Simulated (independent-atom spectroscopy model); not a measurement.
## X-ray reflectivity of CuO / Cr / Be / SiC

Simulated: specular X-ray reflectivity by Parratt recursion with Névot-Croce roughness and Henke factors; no beam divergence or background; θ is the grazing angle of incidence, not 2θ. Photon energy 6930.3 eV; layers from the top.

```tsv
layer	density (g/cm³)	thickness (nm)	roughness of its top (nm)
CuO	5.45	7.4	0.34
Cr	7.1	19.5	0.42
Be	1.6	13.8	0.17
SiC	3.21	substrate	0.11
```

```
θ (°)  log₁₀ R
 0.08    -0.01
 0.11    -0.01
 0.14    -0.01
 0.17    -0.01
  0.2    -0.02
 0.23    -0.02
 0.26    -0.03
 0.29    -0.03
 0.32    -0.05
 0.35    -0.07
 0.38    -0.12
 0.41    -0.25
 0.44    -0.66
 0.47    -1.54
  0.5    -1.39
 0.53    -1.56
 0.56    -3.11
 0.59    -1.80
 0.62    -1.55
 0.65    -1.84
 0.68    -2.69
 0.71    -2.37
 0.74    -2.01
 0.77    -1.92
  0.8    -1.92
 0.83    -2.10
 0.86    -2.69
 0.89    -3.18
 0.92    -2.34
 0.95    -2.14
 0.98    -2.30
 1.01    -2.87
 1.04    -5.33
 1.07    -3.28
  1.1    -3.01
 1.13    -2.99
 1.16    -3.07
 1.19    -3.41
 1.22    -4.77
 1.25    -3.31
 1.28    -2.84
 1.31    -2.78
 1.34    -3.06
 1.37    -4.01
  1.4    -3.99
 1.43    -3.31
 1.46    -3.17
 1.49    -3.18
 1.52    -3.24
 1.55    -3.44
 1.58    -4.13
 1.61    -4.56
 1.64    -3.51
 1.67    -3.26
  1.7    -3.35
 1.73    -3.81
 1.76    -4.89
 1.79    -4.26
 1.82    -3.95
 1.85    -3.93
```

The reflectivity stays below one half from 0.44° on. Away from its ends the grid shows 9 minima deeper than 0.02 in log₁₀ R, and log₁₀ R is -3.9 at 1.85°.
